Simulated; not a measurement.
MgTi₃C₂O₂:
```
MgTi3C2O2
1.0
    3.01268     0.00000     0.00000
   -1.50634     2.60905     0.00000
    0.00000     0.00000    20.12999
O Ti C Mg
4 6 4 2
Cartesian
  0.00000   0.00000  16.36462
  0.00000   0.00000   3.76537
  0.00000   0.00000   6.29962
  0.00000   0.00000  13.83037
  0.00000   1.73937  17.77872
  0.00000   0.00000   0.00000
  1.50634   0.86968   2.35127
  1.50634   0.86968   7.71373
  0.00000   0.00000  10.06499
  0.00000   1.73937  12.41626
  1.50634   0.86968  18.85345
  0.00000   1.73937   1.27654
  0.00000   1.73937   8.78846
  1.50634   0.86968  11.34153
  0.00000   1.73937   5.03250
  1.50634   0.86968  15.09749
```

This is the PBE+D3(BJ)-relaxed structure.

All from PBE+D3(BJ) in a plane-wave PAW code, unless another level is named. Estimate the electronic character.

metallic (no gap).

Predict the formation energy from the elements (no fitted shifts).

-171 kJ/mol-atom.

Next, the density of states at the Fermi level?

0.27 states/eV per atom (mean over ±0.08 eV).

Space group P6_3/mmc. The cell is a constructed one: a structure type filled with these elements; neither database checked (COD, Materials Project) lists it. Whether it is the stable phase at ambient conditions was not checked. Symmetry was held in the PBE+D3(BJ) relaxation; its stability against distortions is not shown here. No spin polarisation was allowed. Without spin polarisation and U, an open-shell compound can come out a false metal. The references are the lowest solids computed at this level, not always the standard phases (solids in place of the gases).

Potentials: the later of the program's two PAW sets.
